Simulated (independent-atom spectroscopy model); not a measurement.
## X-ray reflectivity of Nb / Pd / InSb / SiO₂ / SrTiO₃

Calculated: specular X-ray reflectivity by Parratt recursion with Névot-Croce roughness and Henke factors; no beam divergence or background; θ is the grazing angle of incidence, not 2θ. Photon energy 17479.3 eV; layers from the top.

| layer | density (g/cm³) | thickness (nm) | roughness of its top (nm) |
| --- | --- | --- | --- |
| Nb | 8.55 | 3.69 | 0.97 |
| Pd | 11.34 | 7.03 | 0.31 |
| InSb | 5.09 | 1.83 | 0.26 |
| SiO₂ | 2.16 | 18.6 | 0.34 |
| SrTiO₃ | 5.12 | substrate | 0.97 |

(θ (°), log₁₀ R): (0.060, -0.01), (0.070, -0.01), (0.080, -0.01), (0.090, -0.01), (0.100, -0.01), (0.110, -0.01), (0.120, -0.05), (0.130, -0.02), (0.140, -0.02), (0.150, -0.04), (0.160, -0.07), (0.170, -0.08), (0.180, -0.09), (0.190, -0.12), (0.200, -0.17), (0.210, -0.28), (0.220, -0.45), (0.230, -0.66), (0.240, -0.85), (0.250, -1.07), (0.260, -1.37), (0.270, -1.76), (0.280, -2.09), (0.290, -2.11), (0.300, -2.09), (0.310, -2.16), (0.320, -2.23), (0.330, -2.23), (0.340, -2.18), (0.350, -2.17), (0.360, -2.27), (0.370, -2.48), (0.380, -2.84), (0.390, -3.32), (0.400, -3.69), (0.410, -3.65), (0.420, -3.52), (0.430, -3.30), (0.440, -3.04), (0.450, -2.82), (0.460, -2.70), (0.470, -2.66), (0.480, -2.70), (0.490, -2.80), (0.500, -2.91), (0.510, -3.00), (0.520, -3.04), (0.530, -3.07), (0.540, -3.13), (0.550, -3.27)

The reflectivity stays below one half from 0.22° on. Away from its ends the grid shows 4 minima deeper than 0.02 in log₁₀ R, and log₁₀ R is -3.3 at 0.55°.
